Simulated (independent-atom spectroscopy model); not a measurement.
Electron-excited X-ray lines of Li₃CuAsCO₇

Material: Li₃CuAsCO₇, density 3.31 g/cm³ (from a DFT-relaxed cell). Calculated thin-foil intensities (RBEB ionisation, xraylib yields and rates) for an ideal detector. Only a fixed set of main lines is modelled (Kα, Kβ; from Sc Lℓ, Lη, Lα, Lβ1-4,6,15, Lγ1-3; from Gd Mα and Mβ, which are rough), and Siegbahn partners within 80 eV are merged at their weighted mean. Lines under 0.5 % are left out.

Input settings:

```yaml
task: "edx"
elements: ["Li", "Cu", "As", "C", "O"]
counts: [3, 1, 1, 1, 7]
density: 3.31   # g/cm^3
beam_energy: 100.0   # keV
range_end: 40   # keV
```

Conditions: 100 keV beam, spectrum up to 40 keV.

| energy (keV) | assignment | relative intensity |
| --- | --- | --- |
| 0.277 | C Kα1,2 | 11.0 |
| 0.525 | O Kα1,2 | 100.0 |
| 0.811 | Cu Lℓ | 1.7 |
| 0.929 | Cu Lα1,2 | 27.3 |
| 0.949 | Cu Lβ1 | 7.0 |
| 1.022 | Cu Lβ3,4 | 1.4 |
| 1.120 | As Lℓ | 1.2 |
| 1.282 | As Lα1,2 | 26.7 |
| 1.317 | As Lβ1 | 11.3 |
| 1.384 | As Lβ3,4 | 1.6 |
| 8.041 | Cu Kα1,2 | 22.7 |
| 8.905 | Cu Kβ1,3 | 3.0 |
| 10.532 | As Kα1,2 | 18.4 |
| 11.724 | As Kβ1,3 | 2.7 |

Q: How do the shares of the listed intensity compare with the atomic fractions?

A: O: 42.4 % of the intensity, 53.8 % of the atoms; Cu: 26.7 % of the intensity, 7.7 % of the atoms; As: 26.2 % of the intensity, 7.7 % of the atoms; C: 4.6 % of the intensity, 7.7 % of the atoms. Ionisation cross sections and fluorescence yields differ from line to line. No peak is listed for Li (not excited, outside the range or under the cut).
